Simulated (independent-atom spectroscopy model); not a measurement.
Calculated: angle-resolved photoelectron peak ratio of a uniform film on a substrate, with effective attenuation lengths from TPP-2M inelastic mean free paths (nominal band gaps) corrected for elastic scattering by the single-scattering albedo, Dirac-Hartree-Slater cross sections, magic-angle geometry in the dipole approximation. Angles are from the surface normal. Film CeO₂ (7.17 g/cm³) on Al₂O₃ (3.95 g/cm³), photon energy 9251.7 eV, peaks Ce 2p3/2 (film) and Al 1s (substrate).

Attenuation lengths: 4.17 nm for the film peak in the film, 8.30 nm for the substrate peak in the film and 12.7 nm in the substrate.

Q: The model is R = R∞·[1 − exp(−d/(L_f cos θ))]/exp(−d/(L_s cos θ)), with L_f and L_s the lengths of the film and substrate peaks in the film, and R∞ = 2.926 the ratio of the two bulk signals. How thick is the film?

```
emission angle (°)  film/substrate ratio
                 0                  19.7
                10                  20.3
                20                  22.4
                30                  26.8
                40                  36.0
                45                  44.6
                50                  58.6
                55                  84.3
```

A: d = 16 nm. At normal emission 1 − exp(−d/L_f) = 0.978 and exp(−d/L_s) = 0.145, which gives R ≈ 19.7.
